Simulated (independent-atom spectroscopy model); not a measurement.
Calculated for a thin film: kinematic factor at the mean atomic weight, Rutherford cross section in the laboratory frame with L'Ecuyer screening, area = atoms × cross section. Energy loss, isotope splitting and nuclear resonances are left out, resolution is ideal, and atoms about as light as the ion give no peak. Conditions: 3 MeV ⁷Li ions, scattering angle 120°.

Task: Which composition gives this spectrum?

| energy (keV) | relative intensity |
| --- | --- |
| 2381 | 51.5 |
| 2696 | 100.0 |

In this model the signal per atom, relative to the largest, is 0.258 for the peak at 2381, 1.00 for the peak at 2696.

A. Zr₃Au
B. ZrAu₃
C. ZrAu₂
D. Zr₂Au

Result: D. Assignments: 2381 Zr, 2696 Au. Intensity over signal per atom gives Zr 51.5/0.258 ≈ 200, Au 100.0/1.00 ≈ 100, in the ratio 2 : 1.
